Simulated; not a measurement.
**Question.** Name crystals whose computed values (PBE in a plane-wave PAW code) fall in these windows: B₀ by P(V) fit (GPa) 140 to 190; ε0 9.4 to 12.

**Answer.** 

| crystal | B₀ by P(V) fit (GPa) | ε0 |
|---|---|---|
| MgGa2O4, spinel | 162 | 10.8 |
Others may fit too.

The cell was relaxed under the symmetry of its start. Spin–orbit coupling is left out wherever it is not named.

Potentials: the later of the program's two PAW sets.
